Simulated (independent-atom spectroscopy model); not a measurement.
## K₅P₂Au: microprobe k-ratios

Material: K₅P₂Au, density 2.933 g/cm³ (from a cell in the Crystallography Open Database). Simulated microprobe data: single-scattering Monte Carlo (8000 tracks, Dirac elastic cross sections, Joy-Luo stopping), k-ratios against notional pure-element standards, absorption on the way out, no fluorescence or Coster-Kronig feeding. H to Be give no line.

Beam 25 keV at normal incidence, take-off angle 40°.

| line | mass share (%) | k-ratio | k / mass fraction | escaping fraction | mean depth (nm) |
| --- | --- | --- | --- | --- | --- |
| K Kα | 43.0 | 0.312 | 0.73 | 0.60 | 1400 |
| P Kα | 13.6 | 0.114 | 0.84 | 0.63 | 1400 |
| Au Mα | 43.4 | 0.429 | 0.99 | 0.66 | 1400 |

Run: 1.2 s of CPU time on 1 thread of Intel(R) Xeon(R) Processor @ 2.60GHz (shared host), peak memory 0.87 GiB. The time includes the standards where they had not yet been cached.
